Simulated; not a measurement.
### Question
ZrS in space group P4/nmm (No. 129; Zr on 2c, S on 2c) is relaxed with the unnamed program at the PBE level (PAW). What lattice parameters of the conventional cell result?

### Answer
a = 3.605 Å, c = 5.541 Å.

### Question
Give the free coordinates with the occupied sites.

### Answer
In one choice of origin and axes:

```tsv
atom	site	symmetry	x	y	z
Zr	2c	4mm	0.5000	0.0000	0.1871
S	2c	4mm	0.0000	0.5000	0.2962
```

### Question
Is it a metal or does it have a gap at this level?

### Answer
No gap at this level.

The workflow started from a Materials Project entry (that database holds measured and hypothetical structures alike); the Crystallography Open Database files this formula in space group No. 129, but the cells were not matched. Its standing as an ambient phase is unchecked. The PBE relaxation kept the symmetry of its start; whether a distortion lowers the energy is not shown. The run is not spin-polarised. Scalar-relativistic: spin–orbit coupling is off unless named, which matters more the heavier the elements.

Potentials: the later of the program's two PAW sets.
